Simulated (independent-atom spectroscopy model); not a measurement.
# X-ray fluorescence of Mg₂Mn₃O₇

Material: Mg₂Mn₃O₇, density 4.042 g/cm³ (from a DFT-relaxed cell). Calculated with the Sherman equation for a thick sample under monochromatic light: primary fluorescence only, ideal detector. Only a fixed set of main lines is modelled (Kα, Kβ; from Sc Lℓ, Lη, Lα, Lβ1-4,6,15, Lγ1-3; from Gd Mα and Mβ, which are rough), and Siegbahn partners within 80 eV are merged at their weighted mean. Lines under 1 keV or 0.3 % are left out.

Input settings:

```yaml
task: "xrf"
elements: ["Mg", "Mn", "O"]
counts: [2, 3, 7]
density: 4.042   # g/cm^3
photon_energy: 8.048   # keV
incidence_angle: 45   # deg
take_off_angle: 45   # deg
```

Conditions: 8.048 keV photons, incidence 45°, take-off 45° from the surface.

```tsv
energy (keV)	assignment	relative intensity	depth (μm)
5.895	Mn Kα1,2	100.0	8.3
6.490	Mn Kβ1,3	14.4	9.0
```

The depth is the 1/e sampling depth of each line in this geometry.

No peak is listed for Mg, O: its lines are not excited, lie outside the range or fall under the cut.
